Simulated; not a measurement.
**Property card for VS₂**

VS2:
```xyz
3
Lattice="3.1275 0.0000 0.0000 -1.5637 2.7085 0.0000 0.0000 0.0000 5.7557" Properties=species:S:1:pos:R:3 pbc="T T T"
V      0.0000     0.0000     0.0000
S      1.5637     0.9028     4.2918
S      0.0000     1.8056     1.4640
```

Space group P-3m1 (No. 164), CdI2 type; conventional cell a = b = 3.127 Å, c = 5.756 Å, α = β = 90.00°, γ = 120.00°.

Method: DFT-PBEsol with PAW potentials. Structure relaxed to zero pressure with the same functional. Other levels are named where they apply.

### Cell and energy

* **Volume per atom**: 16.25 Å³
* **Density**: 3.92 g/cm³
* **Formation energy from the elements (no fitted shifts)**: -0.95 eV/atom

### Electronic structure

* **Electronic character**: metallic (no gap)
* **Density of states at the Fermi level**: 0.70 states/eV per atom (mean over ±0.08 eV)

### Magnetism

- Magnetic order = non-magnetic (starting moments vanished)

### Mechanics

- Bulk modulus (Birch–Murnaghan fit): 28.8 GPa
- Pressure derivative B′: 13.1
- Elastic constants (relaxed ions, GPa): C11 = 189, C12 = 30.9, C13 = 14.8, C14 = -6.2, C33 = 30.8, C44 = 17.2
- Mechanical stability: stable (all eigenvalues of C positive)
- Hill bulk and shear moduli: 43.7 and 35.4 GPa
- Young's modulus: 83.7 GPa
- Poisson's ratio: 0.18
- Debye temperature from the elastic constants: 389 K

### Phonons

Highest zone-centre frequency: 446 cm⁻¹
Zone-centre stability: no imaginary mode at Γ

The first step of the workflow began from a Materials Project structure, measured or hypothetical; the Crystallography Open Database copy checked does not list it. Whether it is the stable phase at ambient conditions was not checked. The PBEsol relaxation kept the symmetry of its start. The workflow began spin-polarised and lost its moments. A crystal of weakly bound layers computed without a dispersion correction: the cell and the soft elastic constants depend strongly on that. As this level gives no gap, shear constants depend on the k-mesh and smearing (Fermi–Dirac, 0.1 eV here). As this level gives no gap, phonon frequencies hold no LO–TO term and depend on the k-mesh and smearing (Fermi–Dirac, 0.1 eV here). The references are the lowest solids computed at this level, not always the standard phases.

Potentials: the later of the program's two PAW sets.
